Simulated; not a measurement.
A starting guess for AlBRu:

```
CELL_PARAMETERS angstrom
      1.57580    -6.86700     0.00000
      1.57580     6.86700     0.00000
      0.00000     0.00000     3.04430
ATOMIC_POSITIONS crystal
  Al 0.69871 0.30129 0.25000
  Al 0.30129 0.69871 0.75000
  B  0.46636 0.53364 0.75000
  B  0.53364 0.46636 0.25000
  Ru 0.08953 0.91047 0.75000
  Ru 0.91047 0.08953 0.25000
```

**Question.** What pressure and largest force component does DFT-PBEsol with PAW potentials find here?

**Answer.** 0.8 GPa and 0.55 eV/Å.

**Question.** Cell and atoms are relaxed under the start's symmetry. What changes?

**Answer.** The volume shrinks by 0.4 % and the energy changes by -38 meV/atom; space group Cmcm. Structure at the end of this first relaxation, on a coarse k-mesh:
```
CELL_PARAMETERS angstrom
      1.42915    -6.78882     0.00000
      1.42915     6.78882     0.00000
      0.00000     0.00000     3.38331
ATOMIC_POSITIONS crystal
  Al 0.69611 0.30389 0.25000
  Al 0.30389 0.69611 0.75000
  B  0.46964 0.53036 0.75000
  B  0.53036 0.46964 0.25000
  Ru 0.09434 0.90566 0.75000
  Ru 0.90566 0.09434 0.25000
```

The start of the workflow was typed in or built on a structure type; neither database checked (COD, Materials Project) lists it. Whether it is the stable phase at ambient conditions was not checked. Symmetry was held in the PBEsol relaxation; its stability against distortions is not shown here. The run is not spin-polarised.

Potentials: the later of the program's two PAW sets.
